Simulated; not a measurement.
# Property card for V

V:
```yaml
crystal:
  lattice:
    - [0.00000, 2.73406, 2.73406]
    - [2.73406, 0.00000, 2.73406]
    - [2.73406, 2.73406, 0.00000]
  atoms:
    - { symbol: V, position: [0.00000, 0.00000, 0.00000], spin: 1.9 }
    - { symbol: V, position: [0.25000, 0.25000, 0.25000], spin: 1.9 }
```

Space group Fd-3m (No. 227), diamond; conventional cell a = b = c = 5.468 Å, α = β = γ = 90.00°.

Method: PBE in a plane-wave PAW code. The cell and atoms are relaxed at this level. Other levels are named where they apply.

### Cell and energy

```json
{
 "volume_per_atom": "20.44 Å³",
 "density": "4.14 g/cm³"
}
```

### Electronic structure

```json
{
  "electronic_character": "metallic (no gap)",
  "Density of states at the Fermi level": "1.4 states/eV per atom (mean over ±0.08 eV)"
}
```

### Magnetism

```json
{
  "magnetic_order": "ferromagnetic",
  "net_moment": "1.90 μB per atom"
}
```

### Mechanics

```json
{
  "Bulk modulus (Birch–Murnaghan fit)": "594 kbar",
  "Pressure derivative B′": "3.1"
}
```

The start of the workflow was typed in or built on a structure type; neither database checked (COD, Materials Project) lists it. It is not the phase usual at ambient conditions (space group No. 229). The cell was relaxed with PBE under the symmetry of its start; whether a distortion lowers the energy is not shown. Spin order of the final state: ferromagnetic, chosen from 4 collinear starts compared on coarse meshes (ties went to the first, and starts can fall back to one state), not a proven ground state.

Potentials: the earlier of the program's two PAW sets.
